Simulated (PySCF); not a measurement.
A molecule has these computed properties:

```
Item                                                                                                Value
---------------------------------------------------------------------------------------------  ----------
mean static polarisability (PBE0/def2-TZVP, PySCF; gas phase, geometry B3LYP-D3(BJ)/def2-SVP)  74.2 bohr³
mean static polarisability (PBE/def2-TZVP, PySCF; gas phase, geometry B3LYP-D3(BJ)/def2-SVP)   77.2 bohr³
orbital gap (PBE/def2-TZVP, PySCF; gas phase, geometry B3LYP-D3(BJ)/def2-SVP)                     3.84 eV
dipole moment (PBE/def2-TZVP, PySCF; gas phase, geometry B3LYP-D3(BJ)/def2-SVP)                    3.77 D
orbital gap (PBE0/def2-TZVP, PySCF; gas phase, geometry B3LYP-D3(BJ)/def2-SVP)                    6.40 eV
dipole moment (PBE0/def2-TZVP, PySCF; gas phase, geometry B3LYP-D3(BJ)/def2-SVP)                   3.98 D
highest occupied level (PBE0/def2-TZVP, PySCF; gas phase, geometry B3LYP-D3(BJ)/def2-SVP)        -6.97 eV
highest occupied level (PBE/def2-TZVP, PySCF; gas phase, geometry B3LYP-D3(BJ)/def2-SVP)         -5.50 eV
```

Which substance is it?
A. C2H6N2OSi (SMILES C[Si@@H](N)N=C=O)
B. C4H8OSi (SMILES C[SiH]1CC(=O)C1)
C. C4H5NO (SMILES N#CC1COC1)
D. CH2FNOSi (SMILES N#CO[SiH2]F)

B, C4H8OSi (SMILES C[SiH]1CC(=O)C1). The others differ: C2H6N2OSi (SMILES C[Si@@H](N)N=C=O) has orbital gap 5.96 eV (PBE/def2-TZVP, PySCF) and highest occupied level -6.37 eV (PBE/def2-TZVP, PySCF); CH2FNOSi (SMILES N#CO[SiH2]F) has orbital gap 6.13 eV (PBE/def2-TZVP, PySCF; gas phase, geometry ωB97X-D3(BJ)/def2-SVP) and highest occupied level -7.63 eV (PBE/def2-TZVP, PySCF; gas phase, geometry ωB97X-D3(BJ)/def2-SVP); C4H5NO (SMILES N#CC1COC1) has orbital gap 5.45 eV (PBE/def2-TZVP, PySCF; gas phase, geometry TPSSh-D3(BJ)/def2-SVP) and orbital gap 8.14 eV (PBE0/def2-TZVP, PySCF; gas phase, geometry TPSSh-D3(BJ)/def2-SVP).
